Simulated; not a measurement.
# YCo₂: reading a single point

```xyz
6
Lattice="0.0000 3.6592 3.6592 3.6592 0.0000 3.6592 3.6592 3.6592 0.0000" Properties=species:S:1:pos:R:3 pbc="T T T"
Co    4.5740    4.5740    4.5740
Co    4.5740    2.7444    2.7444
Co    2.7444    2.7444    4.5740
Co    2.7444    4.5740    2.7444
Y     0.0000    0.0000    0.0000
Y     1.8296    1.8296    1.8296
```

Single point with r2SCAN, no spin polarisation. Cutoff 500 eV, PAW datasets, 8×8×8 Γ-centred k mesh, fermi-dirac filling (width 0.1 eV).

Task: Are the atoms at rest?

Result: The forces vanish by the symmetry of the sites.

Task: What happens at the Fermi level?

Result: It is a metal, with about 9.2 states/eV a cell as the mean within 0.25 eV of the Fermi level, mostly Co d (87 %).

Task: Which element gives electrons and which takes them?

Result: Bader charges in e: Y +1.51, Co -0.76. In the mean Y gives up most and Co takes most.

Task: Is the cell too large or too small?

Result: The pressure is -12.5 GPa (compression positive), so with the atoms held at these fractions the cell would first shrink.

Task: What do density and ELF say about some of the short contacts?

Result: Co–Co at 2.59 Å: least valence density 0.29 e/Å³ and ELF 0.32 there. Co–Y at 3.03 Å: least valence density 0.17 e/Å³ and ELF 0.14 there. Y–Y at 3.17 Å: least valence density 0.10 e/Å³ and ELF 0.04 there. These are pseudo-fields; inside the PAW spheres they differ from the all-electron ones.

Origin: a known structure type with other elements, at an estimated volume, so it need not be a known compound. Caveats: no spin polarisation, so a magnetic state may lie lower.

The run behind this (6 atoms in its input) took 56 s (wall time) on one thread (processor not recorded). The program was a development build.
